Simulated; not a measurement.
GaP:
```
CELL_PARAMETERS angstrom
      3.83294     0.00000     0.00000
     -1.91647     3.31942     0.00000
      0.00000     0.00000     6.31849
ATOMIC_POSITIONS crystal
  Ga 0.66667 0.33333 0.50006
  Ga 0.33333 0.66667 0.00006
  P  0.66667 0.33333 0.87394
  P  0.33333 0.66667 0.37394
```

Relaxed with PBEsol. Special points in fractions of this cell's reciprocal vectors: Γ (0.000, 0.000, 0.000); M (0.500, 0.000, 0.000); K (0.333, 0.333, 0.000); A (0.000, 0.000, 0.500); L (0.500, 0.000, 0.500); H (0.333, 0.333, 0.500).

Task: List the band energies nearest the valence-band maximum at these points for plane-wave PAW PBEsol with spin–orbit coupling.

Result: In eV from the valence-band maximum; about four levels below and three above (degenerate sets whole), none deeper than 8.9 eV; points with the same levels are listed once.

```json
[
 {"k": "Γ", "below": "-0.05 -0.05 0.00 0.00", "above": "1.26 1.26 1.79 1.79"},
 {"k": "M", "below": "-2.58 -2.58 -1.26 -1.26", "above": "1.37 1.37 2.78 2.78"},
 {"k": "K", "below": "-3.22 -3.22 -3.22 -2.97 -2.97", "above": "2.02 2.02 4.92"},
 {"k": "A", "below": "-0.71 -0.71 -0.71 -0.71", "above": "2.04 2.04 2.04 2.04"},
 {"k": "L", "below": "-2.17 -2.17 -2.17 -2.17", "above": "1.56 1.56 1.56 1.56"},
 {"k": "H", "below": "-1.81 -1.81 -1.80 -1.80", "above": "2.35 2.35 2.37 2.37"}
]
```

Space group P6_3mc (wurtzite). The first step of the workflow began from a Materials Project structure, measured or hypothetical; the Crystallography Open Database copy checked does not list it. It is not the phase usual at ambient conditions (space group No. 216). The cell was relaxed with PBEsol under the symmetry of its start; whether a distortion lowers the energy is not shown.

Potentials: the later of the program's two PAW sets.
